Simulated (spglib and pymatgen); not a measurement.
CaIn2 structure problem

```
CELL_PARAMETERS angstrom
      4.90335     0.00000     0.00000
     -2.45168     4.24643     0.00000
      0.00000     0.00000     7.81143
ATOMIC_POSITIONS crystal
  Ca 0.00000 0.00000 0.75000
  Ca 0.00000 0.00000 0.25000
  In 0.33333 0.66667 0.95051
  In 0.66667 0.33333 0.04949
  In 0.66667 0.33333 0.45051
  In 0.33333 0.66667 0.54949
```

Q: Convert this structure to an XYZ file.

A: 
```xyz
6
Lattice="4.9034 0.0000 0.0000 -2.4517 4.2464 0.0000 0.0000 0.0000 7.8114" Properties=species:S:1:pos:R:3 pbc="T T T"
Ca     0.0000     0.0000     5.8586
Ca     0.0000     0.0000     1.9529
In     0.0000     2.8310     7.4248
In     2.4517     1.4155     0.3866
In     2.4517     1.4155     3.5191
In     0.0000     2.8310     4.2923
```

The structure is the DFT-relaxed one (GGA, GGA+U or r2SCAN) of Materials Project entry mp-21068. (spglib and pymatgen; tolerance 0.01 Å.)
